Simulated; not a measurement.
The relaxed structure here is a generated cell of Si2Mo: the first start was made by placing the elements on the sites of a structure type, and the end was not matched to a known phase here, so it may be hypothetical. Known forms of Si2Mo include space group No. 139.

A relaxed structure of Si$_{2}$Mo. Calculation: PBE (plane waves to 420 eV, PAW, scalar-relativistic).

```cif
data_Mo2Si4
_chemical_formula_sum 'Si4 Mo2'
_space_group_name_H-M_alt 'P 1'
_space_group_IT_number 1
_cell_length_a 4.83230
_cell_length_b 4.83230
_cell_length_c 4.83230
_cell_angle_alpha 60.000
_cell_angle_beta 60.000
_cell_angle_gamma 60.000
loop_
_space_group_symop_operation_xyz
  'x, y, z'
loop_
_atom_site_label
_atom_site_type_symbol
_atom_site_fract_x
_atom_site_fract_y
_atom_site_fract_z
_atom_site_occupancy
Si1 Si 0.12500 0.12500 0.12500 1
Si2 Si 0.62500 0.12500 0.12500 1
Si3 Si 0.12500 0.62500 0.12500 1
Si4 Si 0.12500 0.12500 0.62500 1
Mo1 Mo 0.75000 0.75000 0.75000 1
Mo2 Mo 0.50000 0.50000 0.50000 1
```

Find the space group and the Wyckoff positions (tolerance 0.01 Å).

Space group Fd-3m, origin choice 1 (No. 227); a = b = c = 6.834 Å, α = β = γ = 90.00°

```json
[
 {"atom": "Si", "site": "16d", "symmetry": ".-3m", "x": "0.6250", "y": "0.6250", "z": "0.6250"},
 {"atom": "Mo", "site": "8a", "symmetry": "-43m", "x": "0.0000", "y": "0.0000", "z": "0.0000"}
]
```

This is the cubic Laves (MgCu2 type).

Give the shortest distances between elements (the closest pairs, up to four, under 3.6 Å).

Si–Si 2.42 Å; Mo–Si 2.83 Å; Mo–Mo 2.96 Å.

- Volume per atom = 13.30 Å³
- Band gap = no gap (metallic)
- Density of states at the Fermi level = about 0.71 states/eV/atom (0.05 eV Fermi–Dirac broadening, 12×12×12 k-mesh)

No spin polarisation in the result.

The run could not lose the symmetry of its start, so the end can be a saddle point.

All atoms sit on sites fixed by symmetry, so only the cell could relax.
